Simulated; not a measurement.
A starting guess for ZrAg:

```yaml
crystal:
  lattice:
    - [1.71244, -5.20702, 0.00000]
    - [1.71244, 5.20702, 0.00000]
    - [0.00000, 0.00000, 4.29788]
  atoms:
    - { symbol: Zr, position: [0.63900, 0.36100, 0.25000] }
    - { symbol: Ag, position: [0.91800, 0.08200, 0.25000] }
    - { symbol: Zr, position: [0.36100, 0.63900, 0.75000] }
    - { symbol: Ag, position: [0.08200, 0.91800, 0.75000] }
```

### Question
What pressure and largest force component does PBE (plane waves, PAW) find here?

### Answer
12.6 GPa and 1.37 eV/Å.

### Question
Cell and atoms are relaxed under the start's symmetry. What changes?

### Answer
The volume grows by 5.5 % and the energy changes by -178 meV/atom; space group Cmcm. Structure at the end of this first relaxation, on a 10×10×8 k-mesh:
```yaml
crystal:
  lattice:
    - [1.45891, -5.79436, 0.00000]
    - [1.45891, 5.79436, 0.00000]
    - [0.00000, 0.00000, 4.78130]
  atoms:
    - { symbol: Zr, position: [0.66349, 0.33651, 0.25000] }
    - { symbol: Ag, position: [0.92969, 0.07031, 0.25000] }
    - { symbol: Zr, position: [0.33651, 0.66349, 0.75000] }
    - { symbol: Ag, position: [0.07031, 0.92969, 0.75000] }
```

The start of the workflow was typed in or built on a structure type; neither database checked (COD, Materials Project) lists it. COD files the formula under space group No. 129. Whether it is the stable phase at ambient conditions was not checked. The PBE relaxation kept the symmetry of its start; its stability against distortions is not shown here. No spin polarisation was allowed.

Potentials: the later of the program's two PAW sets.
